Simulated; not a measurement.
LaGa₂ in space group P6/mmm (No. 191; La on 1a, Ga on 2d), PBE (plane waves, PAW), all energies at zero smearing, with the estimated change up to a 700 eV cutoff added, with one set of potentials and settings (totals compare only within such a set). Cell of 3 atoms (1 La, 2 Ga): -13818.244 eV.

| element | reference phase | E (eV/atom) |
|---|---|---|
| La | P6_3/mmc, 4 atoms in the cell | -6250.0953 |
| Ga | Cmce, 4 atoms in the cell | -3783.0209 |

Formation energy per atom, worked out: (-13818.244 − 1×(-6250.0953) − 2×(-3783.0209))/3 = -0.702 eV/atom (-68 kJ per mol of atoms), at 0 K, without zero-point energy or fitted corrections.

The workflow started from an entry of the Crystallography Open Database (COD, 293 K). Its standing as an ambient phase is unchecked. The PBE relaxation kept the symmetry of its start; its stability against distortions is not shown here. The references are the lowest solids computed at this level, not always the standard phases. Spin–orbit coupling is left out wherever it is not named.

Potentials: the later of the program's two PAW sets.
